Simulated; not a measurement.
CaF2:
```yaml
crystal:
  lattice:
    - [0.00000, 2.75545, 2.75545]
    - [2.75545, 0.00000, 2.75545]
    - [2.75545, 2.75545, 0.00000]
  atoms:
    - { symbol: Ca, position: [0.00000, 0.00000, 0.00000] }
    - { symbol: F, position: [0.25000, 0.25000, 0.25000] }
    - { symbol: F, position: [0.75000, 0.75000, 0.75000] }
```

Relaxed with PBE.

Task: Give charges and volumes of the independent atoms from Bader basins, plane-wave PAW PBE.

Result: 

| atom | Bader charge (e) | Bader volume (Å³) |
|---|---|---|
| Ca1 | +1.67 | 11.7 |
| F2 | -0.83 | 15.0 |

Space group Fm-3m (fluorite). The cell was relaxed with PBE under the symmetry of its start.

Potentials: the later of the program's two PAW sets.
